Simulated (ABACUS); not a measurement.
Worked example: self-consistent single point of LiF (Fm-3m, 8 atoms in the cell; from Materials Project mp-1138, changed as shown) in ABACUS.

Computed with ABACUS with PBE, numerical atomic orbitals DZP (confined pseudo-atomic orbitals with Gaussian additions; energy shift 0.01 Ry), PseudoDojo 0.5 standard norm-conserving PBE (tails mended) pseudopotentials.

The change in words: lattice scaled by 0.98. Reference geometry (Fm-3m):
```yaml
crystal:
  lattice:
    - [4.08343, 0.00000, 0.00000]
    - [0.00000, 4.08343, 0.00000]
    - [0.00000, 0.00000, 4.08343]
  atoms:
    - { symbol: Li, position: [0.00000, 0.00000, 0.00000] }
    - { symbol: Li, position: [0.00000, 0.50000, 0.50000] }
    - { symbol: Li, position: [0.50000, 0.00000, 0.50000] }
    - { symbol: Li, position: [0.50000, 0.50000, 0.00000] }
    - { symbol: F, position: [0.50000, 0.00000, 0.00000] }
    - { symbol: F, position: [0.50000, 0.50000, 0.50000] }
    - { symbol: F, position: [0.00000, 0.00000, 0.50000] }
    - { symbol: F, position: [0.00000, 0.50000, 0.00000] }
```

Reference input (self-consistent single point, DFT, PBE, numerical atomic orbitals DZP (confined pseudo-atomic orbitals with Gaussian additions; energy shift 0.01 Ry), PseudoDojo 0.5 standard norm-conserving PBE (tails mended) pseudopotentials): basis = DZP numerical atomic orbitals, energy shift 0.01 Ry; KPT = Gamma 6 6 6 0 0 0; basis_type = lcao; ecutwfc = 100 Ry; smearing_method = fixed; potentials = PseudoDojo 0.5 standard norm-conserving PBE (tails mended); symmetry = 1; ks_solver = genelpa; scf_nmax = 100; scf_thr = 1.0e-06; mixing_type = broyden. This run's input differs from it in these lines:

```diff
@@ -31,5 +31,5 @@
 LATTICE_VECTORS
-   4.0834300000    0.0000000000    0.0000000000
-   0.0000000000    4.0834300000    0.0000000000
-   0.0000000000    0.0000000000    4.0834300000
+   4.0017610000    0.0000000000    0.0000000000
+   0.0000000000    4.0017610000    0.0000000000
+   0.0000000000    0.0000000000    4.0017610000
```

Output, abridged:

```
 SELF-CONSISTENT
 -------------------------------------------

                  longest orb rcut (Bohr) = 9
   longest nonlocal projector rcut (Bohr) = 1.62
                     search radius (Bohr) = 21.2

                          real space grid = [ 50, 50, 50 ]
                                 init_chg = atomic

 LCAO ALGORITHM --------------- ION=   1  ELEC=   1--------------------------------

 Density error is 0.091695522947
 E_KohnSham     -255.6345819556      -3478.0869204436
 E_Fermi        -0.0741369886        -1.0086854771

 LCAO ALGORITHM --------------- ION=   1  ELEC=   2--------------------------------

   [... lines left out ...]

   [... 3 blocks of this kind left out ...]

 LCAO ALGORITHM --------------- ION=   1  ELEC=   6--------------------------------

 Density error is 5.93632036031e-06
 E_KohnSham     -255.8329197083      -3480.7854440092
 E_Fermi        0.0858776151         1.1684248959

 LCAO ALGORITHM --------------- ION=   1  ELEC=   7--------------------------------

 Density error is 4.81737664642e-07
 E_KohnSham     -255.8329197084      -3480.7854440110
 E_KS(sigma->0) -255.8329197084      -3480.7854440110
 E_entropy(-TS) 0.0000000000         0.0000000000
 E_Fermi        0.0858687049         1.1683036662
 charge density convergence is achieved
 final etot is -3480.785444 eV
 EFERMI = 1.1683036662 eV

 STATE ENERGY(eV) AND OCCUPATIONS    NSPIN == 1
   [... 27 lines left out ...]

 TOTAL-FORCE (eV/Angstrom)
                       Li1         0.0000000000         0.0000000000         0.0000000000
                       Li2         0.0000000000         0.0000000000         0.0000000000
                       Li3         0.0000000000         0.0000000000         0.0000000000
                       Li4         0.0000000000         0.0000000000         0.0000000000
                        F1         0.0000000000         0.0000000000         0.0000000000
                        F2         0.0000000000         0.0000000000         0.0000000000
                        F3         0.0000000000         0.0000000000         0.0000000000
   [... lines left out ...]

 TOTAL-STRESS (KBAR)
        18.6945792533        -0.0000000000        -0.0000000000
        -0.0000000000        18.6945792533         0.0000000000
        -0.0000000000         0.0000000000        18.6945792533
 TOTAL-PRESSURE: 18.694579 KBAR

 --------------------------------------------
 !FINAL_ETOT_IS -3480.7854440110072574 eV
 --------------------------------------------
```

The run converged in 7 iterations. Against the reference run the free energy drops by 1.2 meV/atom, the pressure goes from -2.45 to 1.87 GPa and the gap on the mesh goes from 8.653 to 9.191 eV.

The atom-centred basis is finite, which shifts total energies, pressures and gaps against plane waves. The structure comes from a collection of computed structures, made at another level of theory; the collection holds predicted forms beside known ones.

The atomic orbitals were generated for these runs; they are not ABACUS's published sets and were checked against plane waves on a few crystals only.

“Tails mended”: in these copies of the files the far tail of each local potential was reset to the Coulomb form.
